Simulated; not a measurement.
Input:

PbSe:
Space group Cmcm (No. 63); a = 4.337 Å, b = 12.425 Å, c = 4.483 Å, α = β = γ = 90.00°

```
atom  site  symmetry       x       y       z
----  ----  --------  ------  ------  ------
Pb      4c       m2m  0.0000  0.6345  0.2500
Se      4c       m2m  0.0000  0.1367  0.7500
```
(The calculation used a cell of 4 atoms; values per cell refer to that cell.)

This is the PBE-relaxed structure.

Question: All from plane-wave PAW PBE, unless another level is named. Give the formation energy from the elements (no fitted shifts).

Answer: -0.51 eV/atom.

Question: What about the band gap?

Answer: 0.85 eV (indirect).

Question: Next, the weight of the conduction-edge state by species (Voronoi cells)?

Answer: Pb 62 %, Se 38 %.

The first step of the workflow began from a Materials Project structure, measured or hypothetical; the Crystallography Open Database copy checked does not list it. It is not the phase usual at ambient conditions (space group No. 225). The cell was relaxed with PBE under the symmetry of its start; whether a distortion lowers the energy is not shown. A crystal of weakly bound layers computed without a dispersion correction: the cell and the soft elastic constants depend strongly on that. The references are the lowest solids computed at this level, not always the standard phases. Spin–orbit coupling is left out wherever it is not named.

Potentials: the later of the program's two PAW sets.
